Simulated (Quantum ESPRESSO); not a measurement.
Li2ZnCl4, space group I4₁/amd (No. 141):

```xyz
14
Lattice="0.0000 5.1939 5.0396 5.1939 0.0000 5.0396 5.1939 5.1939 0.0000" Properties=species:S:1:pos:R:3 pbc="T T T"
Li     3.8954     3.8954     1.2599
Li     3.8954     1.2985     3.7797
Li     1.2985     1.2985     1.2599
Li     1.2985     3.8954     3.7797
Zn     5.1939     5.1939     5.0396
Zn     7.7908     7.7908     7.5594
Cl     9.1387     6.4429     6.2792
Cl     6.5418     6.5418     3.7594
Cl     6.4429     9.1387     6.2792
Cl     3.8460     3.8460     3.7594
Cl     9.1387     9.1387     8.8397
Cl     6.5418     3.8460     6.3199
Cl     6.4429     6.4429     8.8397
Cl     3.8460     6.5418     6.3199
```
The cell was made here from a computed Materials Project entry: strained by -2 % along the cube axis and by +1 % across it, atoms relaxed (PBE without dispersion, pw.x of a modified build of Quantum ESPRESSO, symmetry kept). The parent is Li2ZnCl4 in Fd-3m; whether this form has been observed was not checked. Stability against distortions was not tested.

| site | Wyckoff letter | site symmetry |
|---|---|---|
| Li | c | 2/m |
| Zn | b | -4m2 |
| Cl | h | m |

Cores are frozen. Against all-electron runs on small test molecules, this scheme's |Vzz| missed by +4 % on Zn, −3 to −9 % on Cl.

Q: Where does symmetry force the field gradient to vanish or to be axial, and what does PBE PAW (JTH datasets; density from pw.x of Quantum ESPRESSO, gradients reconstructed from it by a script) give?

A: 
```
site                                by symmetry  Vzz (a.u.)   η_Q
----  -----------------------------------------  ----------  ----
Li                                    η is free  under 0.02     –
Zn    axial, η = 0 (an axis of order 3 or more)       0.071  0.00
Cl                                    η is free       1.245  0.01
```
